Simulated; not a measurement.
# In2GaAs3 and its competing phases

All numbers below come from DFT PBE, scalar-relativistic, plane waves, PAW. All cells share a 420 eV cutoff and Γ-centred k meshes spaced at most about 0.3 Å⁻¹ (about 0.25 or finer for metals, 2π included). No spin polarisation.

Energies over the elements count from the elements' standard structures at the same level, with no fitted energy shifts.

These are static total energies at zero pressure. The reference form of As is held partly by dispersion forces, which this level lacks.

The competitors are the elements and 8 reference phases of this chemical system (from databases or known types: Ga3As, GaAs, In2GaAs3, In3As, In3Ga, InAs, InGa, InGaAs2), relaxed at the same level; other known phases may be missing.

The candidate was reached from: random cell.

```xyz
6
Lattice="4.8872 0.0000 0.0000 -2.4436 4.2324 0.0000 0.0000 0.0000 8.7640" Properties=species:S:1:pos:R:3 pbc="T T T"
In    0.0000    0.0000    2.7397
In    0.0000    0.0000    6.0243
Ga    0.0000    0.0000    0.0000
As    2.4436    1.4108    5.6311
As    2.4436    1.4108    3.1329
As    0.0000    2.8216    4.3820
```

Question: Into what would it decompose?

Answer: Its formation energy is 0.342 eV/atom. The lowest competing mixture at this composition is this:

| phase | space group | source | share of atoms | ΔE_f (eV/atom) |
| --- | --- | --- | --- | --- |
| GaAs | F-43m (No. 216) | COD | 0.3333 | -0.352 |
| InAs | F-43m (No. 216) | Materials Project | 0.6667 | -0.244 |

The mixture lies at -0.280 eV/atom, and the candidate lies 0.62 eV/atom above it. The candidate matches no cell in the subsets of the Crystallography Open Database and the Materials Project at hand. A phase this far over the hull is unlikely to be made. It holds As–As pairs (shortest 2.50 Å).
